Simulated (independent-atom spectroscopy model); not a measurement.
Computed as the mass-weighted sum of elemental attenuation coefficients from the Elam tables.

Question: What fraction of a narrow beam of 150 keV photons passes 0.33 mm of ThNF (density 9.345 g/cm³)?

Answer: The formula mass is 265.0 g/mol (xraylib weights).

| element | atoms | mass fraction | μ/ρ (cm²/g) | product |
| --- | --- | --- | --- | --- |
| Th | 1 | 0.8754 | 2.472 | 2.164 |
| N | 1 | 0.0529 | 0.1353 | 0.007153 |
| F | 1 | 0.0717 | 0.1298 | 0.009306 |

The sum is μ/ρ = 2.181 cm²/g, so μ = 20.38 cm⁻¹ and the transmission is exp(−μt) = 0.510.
